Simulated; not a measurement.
## Two states of CoP

```
Co P
1.0
     2.58844    2.58844    0.00000
    -2.58844    2.58844    0.00000
     0.00000    0.00000    5.17689
Co P
2 2
Direct
  0.00000 0.00000 0.00000
  0.50000 0.50000 0.50000
  0.50000 0.00000 0.25000
  0.00000 0.50000 0.75000
```

Level: r2SCAN, with U_eff = 2.05 eV on Co d (all-electron-ortho-atomic projectors); 500 eV; 7×7×5 Γ-centred mesh; gaussian occupations (width 0.0159 eV); the program, fixed geometry.

State A: Co1 up, Co2 down (collinear spin). State B: Co1 up, Co2 up (collinear spin).

Problem. Compare the two self-consistent states.

Solution. State B is lower by 20.3 meV an atom at zero smearing.

```json
{"state": "A", "free energy (meV/atom)": "20.3", "largest moment in a small sphere (μB)": "1.70", "net moment (μB/cell)": "0.00", "gap on mesh (eV)": "metal", "pressure (GPa)": "-2.8", "largest force (eV/Å)": "0.00"}
{"state": "B", "free energy (meV/atom)": "0.0", "largest moment in a small sphere (μB)": "1.75", "net moment (μB/cell)": "3.23", "gap on mesh (eV)": "metal", "pressure (GPa)": "-0.9", "largest force (eV/Å)": "0.00"}
```

Origin: a known structure type with other elements, at an estimated volume, so it need not be a known compound.

Time and hardware: of two timed runs behind this (inputs of 4 atoms), the shorter took 2.5 min of wall time and the longer 3.4 min, on one thread of Intel Xeon Platinum 8259CL (Skylake/Cascade Lake). The hosts were shared with other jobs. The program was a development build.
